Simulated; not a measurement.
# Data sheet: VBr2 (DFT)

VBr2:
```xyz
6
Lattice="7.0389 1.9002 0.0000 -7.0389 1.9002 0.0000 -2.8594 0.0000 5.7582" Properties=species:S:1:pos:R:3 pbc="T T T"
V      0.0000     0.0000     0.0000
Br    -1.8073     1.9002     0.2735
Br    -6.6613     1.9002     2.6056
V     -1.4297     1.9002     2.8791
Br     3.8020     1.9002     3.1526
Br    -1.0521     1.9002     5.4847
```
The run is spin-polarised; directions of the spins, atom by atom: ↑ 0 0 ↓ 0 0.

Space group C2/m (No. 12), nearly CdI2 type; conventional cell a = 6.429 Å, b = 3.800 Å, c = 6.305 Å, α = γ = 90.00°, β = 90.76°.

Method: r²SCAN+D4 in a plane-wave PAW code. The cell and atoms are relaxed at this level. Other levels are named where they apply.

Cell and energy:

Volume per atom: 25.67 Å³
Density: 4.54 g/cm³
Formation energy from the elements (no fitted shifts): -1294 meV/atom

Electronic structure:

- Band gap: 2.18 eV (smallest direct gap 2.20 eV)
- Valence-band maximum: at A (k = 0.000, 0.000, 0.500 in fractions of the reciprocal vectors)
- Conduction-band minimum: off the standard path, at k = (0.339, 0.438, 0.234) in fractions of the reciprocal vectors
- Electron effective mass: 0.91, 1.3, 3.3 mₑ (principal values)
- Hole effective mass: 1.9, 2.7, 4.1 mₑ (principal values)

Magnetism:

- Magnetic order: antiferromagnetic
- Net moment: 0.00 μB per atom

The first step of the workflow began from a Materials Project structure, measured or hypothetical; the Crystallography Open Database copy checked does not list it. Its standing as an ambient phase is unchecked. The cell lies within 0.15 Å of space group P-3m1 (CdI2 type), so the lower symmetry may be a remainder of the relaxation or due to the spin order. Symmetry was held in the r²SCAN+D4 relaxation, as lowered by the spin order; whether a distortion lowers the energy is not shown. Magnetic state: antiferromagnetic, chosen from 4 collinear starts compared on coarse meshes (ties went to the first, and starts can fall back to one state), not a proven ground state. Other orbital occupations within this spin state were not tried. No Hubbard U is applied. Point labels and valley counts follow the cell and symmetry of the run, lower than the named group. The references are the lowest solids computed at this level, not always the standard phases. Scalar-relativistic: spin–orbit coupling is off unless named, which matters more the heavier the elements.

Potentials: the later of the program's two PAW sets.
